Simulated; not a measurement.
Consider the following.

TiS$_{2}$:
```yaml
crystal:
  lattice:
    - [3.41480, 0.00000, 0.00000]
    - [-1.70740, 2.95731, 0.00000]
    - [0.00000, 0.00000, 5.78908]
  atoms:
    - { symbol: Ti, position: [0.00000, 0.00000, 0.00000] }
    - { symbol: S, position: [0.33333, 0.66667, 0.24213] }
    - { symbol: S, position: [0.66667, 0.33333, 0.75787] }
```

This is the r²SCAN+D4-relaxed structure.

**Question.** All from the unnamed program at the r²SCAN+D4 level (PAW), unless another level is named. Predict the highest zone-centre frequency (without LO–TO term).

**Answer.** 11.29 THz.

**Question.** And the Hill bulk and shear moduli?

**Answer.** 39.0 and 28.5 GPa.

Space group P-3m1 (CdI2 type). The r²SCAN+D4 relaxation kept the symmetry of its start; phonons on a q-mesh show no instability. The run is not spin-polarised.

Potentials: the later of the program's two PAW sets.
